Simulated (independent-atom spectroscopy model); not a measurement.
Cr₃GeN: microprobe k-ratios

Material: Cr₃GeN, density 6.951 g/cm³ (from a cell in the Crystallography Open Database). k-ratios are calculated against notional pure-element standards by Monte Carlo with 8000 tracks; absorption is included, secondary fluorescence is not, and H to Be give no line. Absorption of lines under 1 keV comes from tables that are poor there, so their k-ratios are uncertain by tens of per cent; lines near an edge of the matrix are ill-defined too.

Input settings:

```yaml
task: "epma"
elements: ["Cr", "Ge", "N"]
counts: [3, 1, 1]
density: 6.951   # g/cm^3
beam_energy: 15.0   # keV
take_off_angle: 40   # deg
```

Beam 15 keV at normal incidence, take-off angle 40°.

| line | mass share (%) | k-ratio | k / mass fraction | escaping fraction | mean depth (nm) |
| --- | --- | --- | --- | --- | --- |
| Cr Kα | 64.3 | 0.640 | 1.00 | 0.98 | 200 |
| Ge Lα | 29.9 | 0.171 | 0.57 | 0.44 | 260 |
| N Kα | 5.8 | 0.0283 | 0.49 | 0.23 | 280 |

Run: 0.74 s of CPU time on 1 thread of Intel(R) Xeon(R) Processor @ 2.60GHz (shared host), peak memory 0.87 GiB. The time includes the standards where they had not yet been cached.
